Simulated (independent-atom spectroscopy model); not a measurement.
## SrLa₂Co₃O₉: neutron scattering length density

Material: SrLa₂Co₃O₉, density 6.321 g/cm³ (from a DFT-relaxed cell). Computed from tabulated neutron scattering lengths and cross sections; absorption goes as the wavelength, and magnetic scattering is left out.

Wavelength 1.798 Å.

* Scattering length density: 4.62 × 10⁻⁶ Å⁻²
* Critical q: 0.0152 Å⁻¹
* Absorption coefficient: 0.725 cm⁻¹
* Incoherent coefficient: 0.0927 cm⁻¹
* N × coherent cross section (no crystal structure): 0.353 cm⁻¹
* 1/e length, absorption and incoherent: 12.2 mm
* X-ray scattering length density at Cu Kα (rₑNΣf₁, Henke): 46.2 × 10⁻⁶ Å⁻²
